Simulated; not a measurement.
**Kick test of a cell of Co3Ru**

It was reached by relaxing an invented guess, and it needn't be the stable form of this composition.

Method: DFT PBE, scalar-relativistic, plane waves, PAW. Cutoff 420 eV; k points 24×24×6 on the computed 4-atom cell (Γ-centred); Gaussian smearing, width 0.10 eV; collinear spin from starting moments 1.6 1.6 1.6 0.0 μB.

The cell below (4 atoms, space group P-6m2 (No. 187)) is relaxed within its symmetry.

```
CELL_PARAMETERS angstrom
2.58517 0.00000 0.00000
-1.29259 2.23883 0.00000
0.00000 0.00000 8.09121
ATOMIC_POSITIONS crystal
Co 0.33333 0.66667 0.00000
Co 0.66667 0.33333 0.24262
Co 0.66667 0.33333 0.75738
Ru 0.33333 0.66667 0.50000
```

For the test a repeat of it with 8 atoms (edges 2.59, 4.48, 8.09 Å) was strained at random (σ = 1.5 % a component), the atoms were moved at random (σ = 0.10 Å), and all was relaxed again on a coarse 8×6×4 mesh (in the run’s order of axes) with 0.20 eV smearing, with no symmetry imposed.

Another magnetic order may lie lower.

**Question.** Is the structure stable against such a distortion?

**Answer.** It returns, within 1 meV/atom of the unmoved cell on that mesh and with the same symmetry when read at 0.1 Å. So it is stable against the distortions that fit this cell and that this random move excites. Modes that don't fit the cell aren't tested.

Wall time of the runs, where recorded: PBE single point (8 atoms), 48 s; PBE cell relaxation (2 runs, 4 to 8 atoms), 2.3 to 6.9 min each. They ran on 4 threads of Intel Xeon Platinum 8488C (Sapphire Rapids). This isn't a like-for-like benchmark. The hosts were shared, so the times are rough. The program was a development build.
